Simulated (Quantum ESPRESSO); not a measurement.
**CaF₂ (changed cell): field gradients at the nuclei**

```
CaF2
1.0
    0.00000     2.77182     2.73044
    2.77182     0.00000     2.73044
    2.77182     2.77182     0.00000
Ca F
1 2
Direct
  0.00000   0.00000   0.00000
  0.75000   0.75000   0.75000
  0.25000   0.25000   0.25000
```
The cell was made here from a computed Materials Project entry: strained by -1 % along the cube axis and by +0.5 % across it, atoms relaxed (PBE without dispersion, pw.x of a modified build of Quantum ESPRESSO, symmetry kept). The parent is CaF2 in Fm-3m. Stability against distortions was not tested.

Computed: field gradients by PBE PAW (JTH datasets; density from pw.x of Quantum ESPRESSO, gradients reconstructed from it by a script), 22.5 Ha, k-mesh 7×7×7 through Γ.

```
site            site symmetry  Vzz (a.u.)   η_Q  ∣C_Q∣ (MHz)
--------------  -------------  ----------  ----  -----------
Ca (atom 1)             4/mmm       0.023  0.00  0.22 (⁴³Ca)
F (atoms 2, 3)           -4m2      -0.035  0.00            –
```

Quadrupole moments taken as inputs (sizes, barn, from the tables of PySCF and pymatgen): ⁴³Ca 0.0408.

Convention: |Vzz| is the largest principal value, η_Q = (Vxx − Vyy)/Vzz, |C_Q| = |eQVzz/h|. Cores are frozen. Against all-electron runs on small test molecules, this scheme's |Vzz| missed by −6 to +4 % (−29 % in KF) on F. Ca had no test against all-electron runs. Static lattice: thermal averaging is not included.
